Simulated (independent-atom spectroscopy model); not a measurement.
Calculated: angle-resolved photoelectron peak ratio of a uniform film on a substrate, with effective attenuation lengths from TPP-2M inelastic mean free paths (nominal band gaps) corrected for elastic scattering by the single-scattering albedo, Dirac-Hartree-Slater cross sections, magic-angle geometry in the dipole approximation. Angles are from the surface normal. Film InSb (5.36 g/cm³) on SrTiO₃ (5.12 g/cm³), photon energy 5414.7 eV, peaks Sb 2p3/2 (film) and Ti 1s (substrate).

Attenuation lengths: 2.53 nm for the film peak in the film, 1.10 nm for the substrate peak in the film and 0.856 nm in the substrate.

Task: The model is R = R∞·[1 − exp(−d/(L_f cos θ))]/exp(−d/(L_s cos θ)), with L_f and L_s the lengths of the film and substrate peaks in the film, and R∞ = 3.639 the ratio of the two bulk signals. How thick is the film?

```
emission angle (°)  film/substrate ratio
                 0                  2.71
                10                  2.78
                20                  3.01
                30                  3.48
                40                  4.37
                45                  5.10
                50                  6.19
                55                  7.91
```

Result: d = 0.95 nm. At normal emission 1 − exp(−d/L_f) = 0.313 and exp(−d/L_s) = 0.421, which gives R ≈ 2.71.
